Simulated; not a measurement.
Input:

CsPH2O4:
```
CELL_PARAMETERS angstrom
      4.88976     0.00000     0.00000
      0.00000     6.27652     0.00000
     -2.04877     0.00000     7.57668
ATOMIC_POSITIONS crystal
  Cs 0.27580 0.21928 0.73310
  Cs 0.72420 0.71928 0.26690
  H  0.02810 0.98000 0.01945
  H  0.97190 0.48000 0.98055
  H  0.67576 0.22495 0.34827
  H  0.32424 0.72495 0.65173
  P  0.20093 0.22901 0.23561
  P  0.79907 0.72901 0.76439
  O  0.20817 0.01745 0.12804
  O  0.79183 0.51745 0.87196
  O  0.19904 0.42453 0.11845
  O  0.80096 0.92453 0.88155
  O  0.03384 0.72459 0.67096
  O  0.96616 0.22459 0.32904
  O  0.48786 0.22370 0.38568
  O  0.51214 0.72370 0.61432
```

This is the PBEsol-relaxed structure. Tensor components refer to the Cartesian frame of this cell.

Question: All from PBEsol (plane waves, PAW), unless another level is named. Give the electronic dielectric constant ε∞ (DFPT).

Answer: 2.49 (xx), 2.40 (yy), 2.43 (zz).

Question: Next, the static dielectric constant ε0 (ions relaxed, cell fixed)?

Answer: 6.65 (xx), 8.06 (yy), 6.75 (zz).

Space group P2_1. The first step of the workflow began from a Materials Project structure, measured or hypothetical; the Crystallography Open Database files this formula in space group No. 4, but the cells were not matched. Its standing as an ambient phase is unchecked. The PBEsol relaxation kept the symmetry of its start; of distortions, only those at the zone centre were tested. Scalar-relativistic: spin–orbit coupling is off unless named, which matters more the heavier the elements.

Potentials: the later of the program's two PAW sets.
